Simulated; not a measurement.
Consider the following.

Cr:
```
Cr
1.0
    2.96175     0.00000     0.00000
    0.00000     2.96175     0.00000
    0.00000     0.00000     2.96175
Cr
2
Direct
  0.00000   0.00000   0.00000
  0.50000   0.50000   0.50000
```
The run is spin-polarised.

This is the r²SCAN-relaxed structure.

Task: All from r²SCAN (plane waves, PAW), unless another level is named. Estimate the magnetic order.

Result: antiferromagnetic.

Space group Im-3m (bcc (W type)). Symmetry was held in the r²SCAN relaxation, as lowered by the spin order. The final state is antiferromagnetic, chosen from 4 collinear starts compared on coarse meshes (ties went to the first, and starts can fall back to one state), not a proven ground state. Textbook magnetic order: a spin-density-wave antiferromagnet. Other orbital occupations within this spin state were not tried. For itinerant 3d metals, meta-GGAs of the SCAN family and hybrids are commonly reported to give too large moments.

Potentials: the earlier of the program's two PAW sets. The files were generated under PBE; for other functionals the program regenerates the frozen cores, and for LDA and PBEsol the local potential too.
